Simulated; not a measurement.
ReC (rock salt) was relaxed and computed twice (plane waves, PAW), once with PBE and once with PBEsol.

```
                                                         run 1                                     run 2
--------------------  ----------------------------------------  ----------------------------------------
cell                  a = b = c = 4.3467 Å, α = β = γ = 90.00°  a = b = c = 4.3110 Å, α = β = γ = 90.00°
ΔH_f (eV/atom)                                            0.92                                      0.85
B₀ by P(V) fit (GPa)                                       369                                       397
```

**Question.** Which run used which functional?

**Answer.** Run 1 is PBE, run 2 is PBEsol.

Typed or built starts, not in the databases checked: ReC, rock salt. Unstable at this level: ReC, rock salt with PBEsol. All cells were relaxed under the symmetry of their starts (and spin orders); stability against distortions was not tested throughout. Rows with no word on spin ran without spin polarisation. Scalar-relativistic: spin–orbit coupling is off unless named, which matters more the heavier the elements.

Potentials: the earlier of the program's two PAW sets. The files were generated under PBE; for other functionals the program regenerates the frozen cores, and for LDA and PBEsol the local potential too.

The program is a plane-wave DFT code.

Formation energies count from the lowest solids of the elements computed at the same level, not from gases.
